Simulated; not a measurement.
VN (rock salt)

```
CELL_PARAMETERS angstrom
      0.00000     2.05840     2.05840
      2.05840     0.00000     2.05840
      2.05840     2.05840     0.00000
ATOMIC_POSITIONS crystal
  N  0.00000 0.00000 0.00000
  V  0.50000 0.50000 0.50000
```

Scan: atom 2 (V, nearest neighbour N at 2.058 Å; its periodic images, 2.9 Å or more away, move with it) is displaced along Cartesian [111], direction (0.577, 0.577, 0.577) in Cartesian axes, by s. The other atoms stay.

Level of theory: PBE (plane waves to 420 eV, PAW, scalar-relativistic). k mesh 16×16×16 (Γ-centred), Fermi-Dirac smearing 0.05 eV. E stands for the smeared free energy. With partly filled bands, energies and forces of such displacements shift with the k mesh and the smearing. VN is run without spin polarisation. VN was relaxed with its symmetry unable to fall. ΔE is measured from the undisplaced structure. The last digit holds for this mesh only.

```csv
s (Å),ΔE (meV/cell)
-0.410,593.0
-0.328,364.8
-0.246,198.2
-0.164,withheld
-0.082,17.5
0.000,0.0
0.082,17.5
0.164,withheld
0.246,198.2
0.328,364.8
0.410,593.0
```

Problem. Fit an even polynomial form (powers 2, 4, 6) to the given rows and predict ΔE at s = -0.164.

Solution. Least squares on the 9 given rows: ΔE = (3030)·s² + (4199)·s⁴ + (-7392)·s⁶, in meV/cell with s in Å; root-mean-square residual 1.56 meV/cell. At -0.164 the fit gives 84.4 meV/cell; the calculation gives 79.5 meV/cell, so the interpolation is off by 4.9 (+6.2 %). The quadratic term alone would give 81.5 meV/cell.

(A displaced cell: forces are minus the slopes of the energy, force constants its curvatures, and phonons follow from these.)
